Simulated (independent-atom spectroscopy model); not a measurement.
Simulated: angle-resolved photoelectron peak ratio of a uniform film on a substrate, with effective attenuation lengths from TPP-2M inelastic mean free paths (nominal band gaps) corrected for elastic scattering by the single-scattering albedo, Dirac-Hartree-Slater cross sections, magic-angle geometry in the dipole approximation. Angles are from the surface normal. Film LiNbO₃ (4.53 g/cm³) on GaAs (5.32 g/cm³), photon energy 1253.6 eV, peaks O 1s (film) and As 3p3/2 (substrate).

Attenuation lengths: 1.34 nm for the film peak in the film, 1.92 nm for the substrate peak in the film and 1.98 nm in the substrate.

Problem. The model is R = R∞·[1 − exp(−d/(L_f cos θ))]/exp(−d/(L_s cos θ)), with L_f and L_s the lengths of the film and substrate peaks in the film, and R∞ = 1.994 the ratio of the two bulk signals. How thick is the film?

```
emission angle (°)  film/substrate ratio
                 0                  65.4
                10                  69.1
                20                  82.0
                30                   113
                40                   191
                45                   280
```

Solution. d = 6.7 nm. At normal emission 1 − exp(−d/L_f) = 0.993 and exp(−d/L_s) = 0.0303, which gives R ≈ 65.4.
